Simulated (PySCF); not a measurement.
A molecule has these computed properties:

- highest occupied level (PBE/def2-TZVP, PySCF; gas phase, geometry PBE0-D3(BJ)/def2-SVP): -6.09 eV
- orbital gap (ωB97X/def2-TZVP, PySCF; gas phase, geometry PBE0-D3(BJ)/def2-SVP): 13.49 eV
- orbital gap (B3LYP/def2-TZVP, PySCF; gas phase, geometry B3LYP-D3(BJ)/def2-SVP): 8.28 eV
- orbital gap (PBE/def2-TZVP, PySCF; gas phase, geometry PBE0-D3(BJ)/def2-SVP): 6.36 eV
- highest occupied level (B3LYP/def2-TZVP, PySCF; gas phase, geometry B3LYP-D3(BJ)/def2-SVP): -7.54 eV
- highest occupied level (ωB97X/def2-TZVP, PySCF; gas phase, geometry PBE0-D3(BJ)/def2-SVP): -10.29 eV

Problem. Which substance is it?
A. C3H5BFNO (SMILES CB(F)/C=N/C=O)
B. C3H6AlFO (SMILES C=C[CH2][Al]([OH])[F])
C. C4H10O (SMILES CCCCO)
D. H7AlO2Si2 (SMILES [OH][Al]([OH])[SiH2][SiH3])

Solution. C, C4H10O (SMILES CCCCO). The others differ: H7AlO2Si2 (SMILES [OH][Al]([OH])[SiH2][SiH3]) has orbital gap 6.46 eV (B3LYP/def2-TZVP, PySCF) and orbital gap 5.05 eV (PBE/def2-TZVP, PySCF; gas phase, geometry B3LYP-D3(BJ)/def2-SVP); C3H5BFNO (SMILES CB(F)/C=N/C=O) has orbital gap 2.44 eV (PBE/def2-TZVP, PySCF; gas phase, geometry B3LYP-D3(BJ)/def2-SVP) and orbital gap 9.69 eV (ωB97X/def2-TZVP, PySCF; gas phase, geometry B3LYP-D3(BJ)/def2-SVP); C3H6AlFO (SMILES C=C[CH2][Al]([OH])[F]) has orbital gap 4.51 eV (PBE/def2-TZVP, PySCF; gas phase, geometry B3LYP-D3(BJ)/def2-SVP) and orbital gap 10.73 eV (ωB97X/def2-TZVP, PySCF; gas phase, geometry B3LYP-D3(BJ)/def2-SVP).
